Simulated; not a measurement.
LiF (CsCl type, Pm-3m) at seven volumes, plane-wave PAW HSE06, scaled uniformly. One row is withheld.

```tsv
V (Å³/atom)	P (GPa)	gap on the k-mesh (eV)
7.324	8.58	11.00
7.565	5.26	10.67
7.806	2.43	10.36
8.048	0.02	10.07
8.289	-2.04	9.81
8.531	?	?
8.772	-5.30	9.32
```

Q: Fit the shown pressures and predict the withheld one.

A: Third-order Birch–Murnaghan: P = (3/2)B₀(x^(7/2) − x^(5/2))[1 + (3/4)(B′ − 4)(x − 1)] with x = (V₀/V)^(2/3). Least squares on the six rows gives V₀ = 8.050 Å³/atom, B₀ = 74.12 GPa, B′ = 4.29. At V = 8.531, x = 0.9620 and P = -3.80 GPa. The run itself gave -3.80 GPa.

Q: Do the same for the gap.

A: A parabola in y = ln(V/V₀) gives E_g = 10.07 + (-9.3)y + (6)y² eV; at y = 0.0580 that is 9.55 eV. The run gave 9.56 eV.

The first step of the workflow began from a Materials Project structure, measured or hypothetical; the Crystallography Open Database copy checked does not list it. It is not the phase usual at ambient conditions (space group No. 225). Symmetry was held in the HSE06 relaxation; whether a distortion lowers the energy is not shown.

Potentials: the later of the program's two PAW sets.
